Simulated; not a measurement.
Na2Cl3 and its competing phases

These are results of an electronic-structure code, DFT PBE, scalar-relativistic, plane waves, PAW, not measurements. All cells share a 420 eV cutoff and Γ-centred k meshes spaced at most about 0.3 Å⁻¹ (about 0.25 or finer for metals, 2π included). No spin polarisation.

Energies over the elements count from the elements' standard structures at the same level (Cl₂ as a molecule), with no fitted energy shifts.

These are static total energies at zero pressure. In Na2Cl3 P4/mmm an odd number of electrons in the primitive cell allows no gap without spin; a larger cell or a magnetic state could open one. A magnetic state wasn't ruled out in cells without spin, among them Na2Cl3 P4/mmm.

The competitors are the elements and 2 reference phases of this chemical system (from databases or known types: Na2Cl, NaCl), relaxed at the same level; other known phases may be missing.

The candidate was reached from: random cell.

```yaml
crystal:
  lattice:
    - [4.60965, 0.00000, 0.00000]
    - [0.00000, 4.60965, 0.00000]
    - [0.00000, 0.00000, 8.54061]
  atoms:
    - { symbol: Na, position: [0.00000, 0.00000, 0.69745] }
    - { symbol: Na, position: [0.00000, 0.00000, 0.30255] }
    - { symbol: Cl, position: [0.00000, 0.00000, 0.00000] }
    - { symbol: Cl, position: [0.00000, 0.50000, 0.50000] }
    - { symbol: Cl, position: [0.50000, 0.00000, 0.50000] }
```

Q: Is it stable, and against what?

A: Not stable. Its formation energy is -1.178 eV/atom. The lowest competing mixture at this composition is this:

```csv
phase,space group,source,share of atoms,ΔE_f (eV/atom)
Cl₂ gas,-,element,0.2000,0.000
NaCl,Fm-3m (No. 225),COD,0.8000,-1.848
```

The mixture lies at -1.478 eV/atom, and the candidate lies 0.30 eV/atom above it. The candidate matches no cell in the subsets of the Crystallography Open Database and the Materials Project at hand. Such a cell could exist only far from equilibrium.
